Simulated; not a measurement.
CaI₂:
```
CaI2
1.0
    4.54383     0.00000     0.00000
   -2.27192     3.93508     0.00000
    0.00000     0.00000     7.86867
Ca I
1 2
Direct
  0.00000   0.00000   0.00000
  0.33333   0.66667   0.22406
  0.66667   0.33333   0.77594
```

Relaxed with PBE. Special points in fractions of this cell's reciprocal vectors: Γ (0.000, 0.000, 0.000); M (0.500, 0.000, 0.000); K (0.333, 0.333, 0.000); A (0.000, 0.000, 0.500); L (0.500, 0.000, 0.500); H (0.333, 0.333, 0.500).

Task: List the band energies nearest the valence-band maximum at these points for PBE (plane waves, PAW).

Result: In eV from the valence-band maximum; about four levels below and three above (degenerate sets whole), none deeper than 8.9 eV; points with the same levels are listed once.

| k | below | above |
|---|---|---|
| Γ | -0.65 -0.65 -0.04 0.00 0.00 | 4.38 4.65 4.65 |
| M | -0.84 -0.68 -0.67 -0.61 | 3.90 5.40 5.56 |
| K | -1.49 -1.49 -0.95 -0.73 -0.73 | 4.84 5.13 5.13 |
| A | -0.63 -0.63 -0.57 -0.03 -0.03 | 4.55 4.63 4.63 |
| L | -0.67 -0.66 -0.63 -0.59 | 3.92 5.39 5.55 |
| H | -1.59 -1.59 -1.05 -0.57 -0.57 | 4.96 5.06 5.06 |

Space group P-3m1 (CdI2 type). The workflow started from a Materials Project entry (that database holds measured and hypothetical structures alike); the Crystallography Open Database files this formula in space group No. 164, but the cells were not matched. Its standing as an ambient phase is unchecked. The PBE relaxation kept the symmetry of its start; its stability against distortions is not shown here. The volume lies over 15 % above that of the usual cell of this phase: another minimum, or an error of the functional. A crystal of weakly bound layers computed without a dispersion correction: the cell and the soft elastic constants depend strongly on that. Spin–orbit coupling is left out wherever it is not named.

Potentials: the later of the program's two PAW sets.
